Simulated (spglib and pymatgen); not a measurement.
Space group I4/mcm (No. 140); a = b = 5.7280 Å, c = 8.2659 Å, α = β = γ = 90.00°

| atom | site | symmetry | x | y | z |
|---|---|---|---|---|---|
| Sr | 4b | -42m | 0.0000 | 0.5000 | 0.2500 |
| Hf | 4c | 4/m.. | 0.0000 | 0.0000 | 0.0000 |
| O | 8h | m.2m | 0.3016 | 0.1984 | 0.0000 |
| O | 4a | 422 | 0.0000 | 0.0000 | 0.2500 |

Problem. Expand the sites to the full conventional cell.

Solution. 20 atoms, in fractional coordinates:

| atom | x | y | z |
|---|---|---|---|
| Sr | 0.0000 | 0.5000 | 0.2500 |
| Sr | 0.0000 | 0.5000 | 0.7500 |
| Sr | 0.5000 | 0.0000 | 0.2500 |
| Sr | 0.5000 | 0.0000 | 0.7500 |
| Hf | 0.0000 | 0.0000 | 0.0000 |
| Hf | 0.0000 | 0.0000 | 0.5000 |
| Hf | 0.5000 | 0.5000 | 0.0000 |
| Hf | 0.5000 | 0.5000 | 0.5000 |
| O | 0.1984 | 0.3016 | 0.5000 |
| O | 0.1984 | 0.6984 | 0.0000 |
| O | 0.3016 | 0.1984 | 0.0000 |
| O | 0.3016 | 0.8016 | 0.5000 |
| O | 0.6984 | 0.1984 | 0.5000 |
| O | 0.6984 | 0.8016 | 0.0000 |
| O | 0.8016 | 0.3016 | 0.0000 |
| O | 0.8016 | 0.6984 | 0.5000 |
| O | 0.0000 | 0.0000 | 0.2500 |
| O | 0.0000 | 0.0000 | 0.7500 |
| O | 0.5000 | 0.5000 | 0.2500 |
| O | 0.5000 | 0.5000 | 0.7500 |

The structure is the DFT-relaxed one (GGA, GGA+U or r2SCAN) of Materials Project entry mp-3721. Worked out with spglib and pymatgen to 0.01 Å.
